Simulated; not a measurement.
Ti$_{2}$N:
```yaml
crystal:
  lattice:
    - [-2.06412, 2.06412, 4.42750]
    - [2.06412, -2.06412, 4.42750]
    - [2.06412, 2.06412, -4.42750]
  atoms:
    - { symbol: Ti, position: [0.26887, 0.26887, 0.00000] }
    - { symbol: Ti, position: [0.01887, 0.51887, 0.50000] }
    - { symbol: Ti, position: [0.48113, 0.98113, 0.50000] }
    - { symbol: Ti, position: [0.73113, 0.73113, 0.00000] }
    - { symbol: N, position: [0.50000, 0.50000, 0.00000] }
    - { symbol: N, position: [0.25000, 0.75000, 0.50000] }
```

Relaxed with r²SCAN.

**Question.** Map the valence electron density (e/Å³), cut off at 4 on the plane through (0.269, 0.269, 0.000) spanned by u = [1, 1, 0] and v = [1, 0, 1] in lattice vectors, from plane-wave PAW r²SCAN.

**Answer.** x is the fraction of u, y of v (the angle between them is 90°; rows are the nearest grid lines); atoms in the plane: Ti at (0.00, 0.00), Ti at (0.25, 0.50), Ti at (0.71, 0.50), Ti at (0.46, 0.00), N at (0.23, 0.00), N at (0.48, 0.50).
```
|9996112588873113999992000000000000016999|
|9995112588863112999992000000000000005999|
|9992001357642101599951000000000000002999|
|9731001134321000258820000000000000001379|
|2210000111110000012200000000000000000122|
|0000000001100000001100000000000000000000|
|0000000001110000001100000001100000000000|
|0000000024542000012211000134431000000000|
|0000000169996100124531001399983000000000|
|0000000499999411247852102799997100000000|
|0000001599999511258873112999999200000000|
|0000001599999511258873112999999200000000|
|0000000499999411247852102799997100000000|
|0000000169996100124531001399983000000000|
|0000000024542000012211000134431000000000|
|0000000001110000001100000001100000000000|
|0000000001100000001100000000000000000000|
|2210000111110000012200000000000000000122|
|9731001134321000258820000000000000001379|
|9992001357642101599951000000000000002999|
|9995112588863112999992000000000000005999|
|9996112588873113999992000000000000016999|
```
Scale: ten equal steps from 0.142 (start of '0') to 4.00 (end of '9'), in the order '0123456789'; x runs from 0.000 to 1.00, y from 0.000 (bottom) to 1.00 (top).

The density is the valence pseudo-density with augmentation charge, so density and ELF within about 1 Å of a nucleus are not all-electron values.

Space group I4_1/amd (anti-anatase). The workflow started from an entry of the Crystallography Open Database (COD), which files this formula under 2 space groups. Its standing as an ambient phase is unchecked. The cell was relaxed with r²SCAN under the symmetry of its start; whether a distortion lowers the energy is not shown. No spin polarisation was allowed.

Potentials: the later of the program's two PAW sets.
